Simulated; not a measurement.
BeF$_{2}$:
```
BeF2
1.0
    4.67917     0.00000     0.00000
   -2.33958     4.05228     0.00000
    0.00000     0.00000     5.13661
Be F
3 6
Cartesian
  2.16659   0.00000   1.71220
 -1.08330   1.87633   3.42441
  1.25629   2.17595   0.00000
  1.27814   1.13013   1.14490
  3.06137   0.54184   2.85711
  2.67923   2.38031   4.56931
  0.33965   1.67197   3.99171
 -1.06144   2.92215   2.27950
  0.72179   3.51044   0.56730
```

Relaxed with r²SCAN. Special points in fractions of this cell's reciprocal vectors: Γ (0.000, 0.000, 0.000); M (0.500, 0.000, 0.000); K (0.333, 0.333, 0.000); A (0.000, 0.000, 0.500); L (0.500, 0.000, 0.500); H (0.333, 0.333, 0.500).

Q: List the band energies nearest the valence-band maximum at these points for plane-wave PAW r²SCAN.

A: In eV from the valence-band maximum; about four levels below and three above (degenerate sets whole), none deeper than 8.9 eV; points with the same levels are listed once.

```tsv
k	below	above
Γ	-0.53 -0.53 -0.53 -0.50 -0.13 -0.13	9.43 14.28 14.28
M	-0.48 -0.35 -0.16 -0.03	12.07 12.17 14.62
K	-0.59 -0.59 -0.22 -0.22 0.00	12.75 12.75 12.75
A	-0.68 -0.21 -0.21 -0.07	11.27 11.27 14.67
L	-0.53 -0.49 -0.31 -0.06	13.15 13.28 13.35
H	-0.54 -0.54 -0.38 -0.29 -0.29	13.54 13.54 13.71
```

Space group P3_121. The workflow started from an entry of the Crystallography Open Database (COD), which files this formula under 4 space groups. Its standing as an ambient phase is unchecked. Symmetry was held in the r²SCAN relaxation; its stability against distortions is not shown here.

Potentials: the later of the program's two PAW sets.
